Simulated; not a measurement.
TiO2 in space group I4/m (No. 87; Ti on 8h, O on 8h, O on 8h) at seven volumes, the unnamed program at the PBEsol level (PAW), shape and atoms relaxed at each. One row is withheld.

```
V (Å³/atom)  P (GPa)  gap on the k-mesh (eV)
-----------  -------  ----------------------
10.706         21.05                    1.98
11.059         13.38                    1.67
11.412             ?                       ?
11.765          0.00                    1.62
12.118         -4.93                    1.86
12.471         -8.58                    2.15
12.824        -11.09                    2.42
```

**Question.** Fit the shown pressures and predict the withheld one.

**Answer.** P = (3/2)B₀(x^(7/2) − x^(5/2))[1 + (3/4)(B′ − 4)(x − 1)] with x = (V₀/V)^(2/3). Least squares on the six rows gives V₀ = 11.768 Å³/atom, B₀ = 171 GPa, B′ = 5.89. At V = 11.412, x = 1.0207 and P = 5.75 GPa. The run itself gave 6.23 GPa.

**Question.** Do the same for the gap.

**Answer.** A parabola in y = ln(V/V₀) gives E_g = 1.66 + (3.5)y + (69)y² eV; at y = -0.0307 that is 1.62 eV. The run gave 1.56 eV, so a parabola is too simple a curve for this gap; the seven values still run smoothly through a minimum.

The first step of the workflow began from a Materials Project structure, measured or hypothetical; the Crystallography Open Database copy checked does not list it. It is not the phase usual at ambient conditions (space group No. 61, 136, 141). The cell at zero pressure lies within 0.15 Å of space group I4/mmm; on strong compression the atoms move further from that symmetry. Symmetry was held in the PBEsol relaxation; its stability against distortions is not shown here. No spin polarisation was allowed.

Potentials: the later of the program's two PAW sets.
